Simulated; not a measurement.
InSb:
```
CELL_PARAMETERS angstrom
      4.60284     0.00000     0.00000
     -2.30142     3.98618     0.00000
      0.00000     0.00000    15.09362
ATOMIC_POSITIONS crystal
  In 0.66667 0.33333 0.99990
  Sb 0.66667 0.33333 0.18770
  In 0.00000 0.00000 0.25034
  Sb 0.00000 0.00000 0.43705
  In 0.33333 0.66667 0.49990
  Sb 0.33333 0.66667 0.68770
  In 0.00000 0.00000 0.75034
  Sb 0.00000 0.00000 0.93705
```

Relaxed with PBEsol. Special points in fractions of this cell's reciprocal vectors: Γ (0.000, 0.000, 0.000); M (0.500, 0.000, 0.000); K (0.333, 0.333, 0.000); A (0.000, 0.000, 0.500); L (0.500, 0.000, 0.500); H (0.333, 0.333, 0.500).

Q: List the band energies nearest the Fermi level at these points for DFT-PBEsol with PAW potentials.

A: In eV from the Fermi level; about four levels below and three above (degenerate sets whole), none deeper than 8.9 eV; points with the same levels are listed once.

| k | below | above |
|---|---|---|
| Γ | -0.37 -0.07 0.00 0.00 | 0.34 0.67 0.90 |
| M | -1.73 -1.73 -1.72 -1.28 -1.01 | 0.59 0.84 1.15 |
| K | -2.45 -1.90 -1.90 -1.45 | 1.55 2.23 2.23 |
| A | -0.20 -0.20 -0.20 -0.20 | 0.45 0.45 0.91 0.91 |
| L | -1.79 -1.79 -1.25 -1.25 | 1.06 1.06 1.46 1.46 |
| H | -2.00 -2.00 -1.74 -1.74 | 1.75 1.75 2.48 2.48 |

Space group P6_3mc. The start of the workflow was typed in or built on a structure type; neither database checked (COD, Materials Project) lists it. It is not the phase usual at ambient conditions (space group No. 216). The cell was relaxed with PBEsol under the symmetry of its start; of distortions, only those at the zone centre were tested. The Fermi level of a semimetal is unsure by some 0.05 eV on such meshes. Scalar-relativistic: spin–orbit coupling is off unless named, which matters more the heavier the elements.

Potentials: the earlier of the program's two PAW sets. The files were generated under PBE; for other functionals the program regenerates the frozen cores, and for LDA and PBEsol the local potential too.
